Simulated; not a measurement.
BaSnO3 (cubic perovskite, space group No. 221) under volume change, HSE06 in a plane-wave PAW code, scaled uniformly.

```tsv
V (Å³/atom)	E − E(relaxed) (meV/atom)	P (GPa)
12.741	67.8	18.84
13.161	28.3	11.47
13.581	6.7	5.24
14.001	0.0	0.02
14.421	___	___
14.841	22.5	-8.09
15.261	___	___
```

**Question.** Some entries are withheld; supply them.

**Answer.** 
- 15.261, E − E(relaxed) (meV/atom): 47.8
- 15.261, P (GPa): -11.19
- 14.421, E − E(relaxed) (meV/atom): 5.9
- 14.421, P (GPa): -4.40

**Question.** What does a third-order Birch–Murnaghan fit give for V₀, B₀ and B′?

**Answer.** V₀ = 14.00 Å³/atom, B₀ = 159 GPa, B′ = 4.8.

Space group Pm-3m (cubic perovskite). The HSE06 relaxation kept the symmetry of its start. Scalar-relativistic: spin–orbit coupling is off unless named, which matters more the heavier the elements.

Potentials: the later of the program's two PAW sets.
